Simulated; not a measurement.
**How fast does B move in ZrSi$_{2}$?**

Computed with an electronic-structure code, DFT PBE, scalar-relativistic, plane waves, PAW. Run with 420 eV cutoff, 4×3×4 k-mesh, Gaussian smearing of 0.10 eV, no spin polarisation.

Host crystal, relaxed:

```
Zr Si
1.0
     1.85259   -7.39401    0.00000
     1.85259    7.39401    0.00000
     0.00000    0.00000    3.67907
Zr Si
2 4
Direct
  0.89467 0.10533 0.75000
  0.10533 0.89467 0.25000
  0.55310 0.44690 0.75000
  0.44690 0.55310 0.25000
  0.25031 0.74969 0.75000
  0.74969 0.25031 0.25000
```

In a supercell of 24 host sites, interstitial B hops to an equivalent place, moving 3.52 Å. Climbing-image nudged elastic band at fixed cell; the order of the saddle wasn't checked, and the small cell leaves errors of about a tenth of an eV.

| image | path (Å) | E − E(0) (eV) |
| --- | --- | --- |
| 0 | 0.00 | 0.000 |
| 1 | 0.76 | 0.101 |
| 2 | 1.53 | 0.601 |
| 3 | 2.29 | 1.173 |
| 4 | 3.05 | 0.601 |
| 5 | 3.81 | 0.101 |
| 6 | 4.58 | 0.000 |

**Question.** What are the barriers forward and back, and what attempt frequency does the shape suggest?

**Answer.** Forward 1.17 eV, back 1.17 eV, the ends being level. For a sinusoidal profile E_b sin²(πx/l), with the B atom alone moving, ν = (1/l)√(E_b/2m) = 6.5×10¹² s⁻¹, within an order of magnitude of the customary 10¹³ s⁻¹; a true prefactor needs the vibrations at the minimum and at the saddle.

**Question.** With ν = 10¹³ s⁻¹, give the forward jump rate along this one path, the wait 1/k for that jump, the diffusivity D ≈ l²k and the distance √(Dt) covered in an hour at 300, 600 and 1000 K, taking the host as solid throughout.

**Answer.** k = ν exp(−E_b/k_BT):
```csv
T (K),k (1/s),wait (s),D (cm²/s),√(Dt) in 1 h (nm)
300,1.9×10⁻⁷,5.2×10⁶,2.4×10⁻²²,9.3×10⁻³
600,1391,7.2×10⁻⁴,1.7×10⁻¹²,787
1000,1.2×10⁷,8.2×10⁻⁸,1.5×10⁻⁸,7.4×10⁴
```

D = l²k holds for six equivalent jumps in three dimensions (z l²k/6) and is a scale otherwise. Long-range transport needs a connected net of such jumps, and traps slow it. D is that of an interstitial already there. An error of 0.1 eV in the barrier changes k by a factor of 48 at 300 K and 3.2 at 1000 K.

Cost: 1 run of about 110 core-minutes, on Intel Xeon Processor @ 2.70GHz (shared hosts).